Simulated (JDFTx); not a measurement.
```yaml
surface: TiAl(110), Al/Ti outermost, slab composition Ti4Al4
bulk: TiAl, P4/mmm, lattice of mp-1953 (not re-optimised)
slab: 8 atoms in 4 planes, 1x1, 6.0 Å between the outermost planes
in-plane cell: 3.975 × 4.066 Å, 16.16 Å²
cell_height: 22.0 Å
sampling: 6×6×1 k mesh, Fermi smearing 0.01 Ha, no spin polarisation
```

Whether this polymorph is the ambient one wasn't checked. Neither spin polarisation nor a larger cell was tried.

Profiles through the double layer of this slab, charged, in CANDLE, water, 0.5 M KCl; PBE, GBRV ultrasoft potentials, plane waves to 20/100 Ha, a modified build of JDFTx. z is the height above the outermost atoms, φ the plane-averaged electrostatic potential energy of an electron (zero in the bulk liquid), ρ_b the bound charge of solvent and ions, s the cavity shape function (0 in the solid, 1 in the liquid).

```tsv
z (Å)	n (e/Å³)	s	φ (eV)	ρ_b (10⁻³ e/Å³)
0.92	0.1057	0.00	-3.997	-0.04
1.38	0.0383	0.00	-1.889	-2.68
1.83	0.0127	0.00	-0.517	-12.60
2.29	0.0037	0.08	-0.159	-3.94
2.75	0.0011	0.30	-0.104	0.20
3.21	0.0003	0.60	-0.085	0.12
3.67	0.0001	0.86	-0.074	0.02
4.13	0.0000	0.99	-0.066	0.00
4.58	0.0000	1.00	-0.059	-0.01
5.04	0.0000	1.00	-0.053	-0.01
5.50	0.0000	1.00	-0.048	-0.01
5.96	0.0000	1.00	-0.043	-0.01
6.42	0.0000	1.00	-0.039	-0.01
6.88	0.0000	1.00	-0.035	-0.01
7.33	0.0000	1.00	-0.031	-0.01
7.79	0.0000	1.00	-0.028	-0.01
```

**Question.** Is the electrode positively or negatively charged, and roughly by how much?

**Answer.** Positively: σ = 14.0 μC/cm² per face. The liquid's bound charge is of the opposite sign overall, and far from the surface φ decays with the screening length (4.3 Å).
